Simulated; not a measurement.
Al2Au (fluorite or antifluorite type, Fm-3m) at seven volumes, plane-wave PAW PBEsol, scaled uniformly. One row is withheld.

```
V (Å³/atom)  P (GPa)
-----------  -------
16.397             ?
16.937          8.25
17.478          3.78
18.018          0.01
18.559         -3.16
19.099         -5.82
19.640         -8.05
```

Q: Fit the shown pressures and predict the withheld one.

A: P = (3/2)B₀(x^(7/2) − x^(5/2))[1 + (3/4)(B′ − 4)(x − 1)] with x = (V₀/V)^(2/3). Least squares on the six rows gives V₀ = 18.020 Å³/atom, B₀ = 115 GPa, B′ = 4.78. At V = 16.397, x = 1.0649 and P = 13.61 GPa. The run itself gave 13.54 GPa.

Symmetry was held in the PBEsol relaxation; of distortions, only those at the zone centre were tested. Spin–orbit coupling is left out wherever it is not named.

Potentials: the earlier of the program's two PAW sets. The files were generated under PBE; for other functionals the program regenerates the frozen cores, and for LDA and PBEsol the local potential too.
